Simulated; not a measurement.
MgTe (rock salt, Fm-3m) at seven volumes, the unnamed program at the LDA level (PAW), scaled uniformly. One row is withheld.

```csv
V (Å³/atom),P (GPa),gap on the k-mesh (eV)
22.723,6.12,0.44
23.472,3.75,0.42
24.221,1.73,0.40
24.970,0.01,0.39
25.719,?,?
26.468,-2.73,0.36
27.217,-3.80,0.34
```

Fit the shown pressures and predict the withheld one.

P = (3/2)B₀(x^(7/2) − x^(5/2))[1 + (3/4)(B′ − 4)(x − 1)] with x = (V₀/V)^(2/3). Least squares on the six rows gives V₀ = 24.973 Å³/atom, B₀ = 53.0 GPa, B′ = 4.24. At V = 25.719, x = 0.9806 and P = -1.47 GPa. The run itself gave -1.47 GPa.

Do the same for the gap.

A parabola in y = ln(V/V₀) gives E_g = 0.39 + (-0.5)y + (0)y² eV; at y = 0.0294 that is 0.37 eV. The run gave 0.37 eV.

The first step of the workflow began from a Materials Project structure, measured or hypothetical; the Crystallography Open Database copy checked does not list it. COD files the formula under space group No. 186, so this cell is another polymorph or a model. Its standing as an ambient phase is unchecked. Symmetry was held in the LDA relaxation; of distortions, only those at the zone centre were tested. Scalar-relativistic: spin–orbit coupling is off unless named, which matters more the heavier the elements.

Potentials: the later of the program's two PAW sets.
